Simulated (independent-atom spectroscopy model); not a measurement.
Calculated for a thin film: kinematic factor at the mean atomic weight, Rutherford cross section in the laboratory frame with L'Ecuyer screening, area = atoms × cross section. Energy loss, isotope splitting and nuclear resonances are left out, resolution is ideal, and atoms about as light as the ion give no peak. Conditions: 2 MeV ⁴He ions, scattering angle 170°.

Question: Which composition gives this spectrum?

```csv
energy (keV),relative intensity
623,1.3
1105,5.1
1680,100.0
```

In this model the signal per atom, relative to the largest, is 0.0262 for the peak at 623, 0.102 for the peak at 1105, 1.00 for the peak at 1680.

A. Zr₂Al₂N₃
B. Zr₂AlN
C. Zr₃AlN
D. Zr₅Al₃N

Answer: B. Assignments: 623 N, 1105 Al, 1680 Zr. Intensity over signal per atom gives N 1.3/0.0262 ≈ 50, Al 5.1/0.102 ≈ 50, Zr 100.0/1.00 ≈ 100, in the ratio 1 : 1 : 2.
